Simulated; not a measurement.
Formation energies in the Ba–F system, lowest calculated structure of each composition. All values below come from PBEsol (plane waves to 420 eV, PAW, scalar-relativistic). Element references, the lowest calculated here: Ba (Im-3m), F (R-3m, a generated molecular cell); gases are represented by their molecular solids.

```csv
phase,x(F),space group,E_f (eV/atom)
Ba,0.000,Im-3m,0.00
BaF2,0.667,Fm-3m,-3.90
BaF3,0.750,P6₃/mmc,-2.80
F,1.000,R-3m,0.00
```

Q: Construct the convex hull: which compounds lie on it, and how far above it are the others?

A: BaF3 is a hypothetical cell (LaF3 with Ba in place of La). A lower structure may exist, so its height above this hull is an upper bound. On the hull: BaF2. BaF3 0.13 eV/atom above.

Hull of the energies calculated here, no anion corrections, zero temperature, no zero-point energy; an uncalculated phase could lie lower. Values are rounded to 0.01 eV/atom. Not shown to be the ambient phase of their composition (a lower form may be missing, and a cell relaxed within its start's symmetry can be a saddle point): BaF3 (P6₃/mmc). Spin states reached: non-magnetic, ferromagnetic; non-magnetic ones ran without spin or lost their moments; spin orders were not searched systematically.
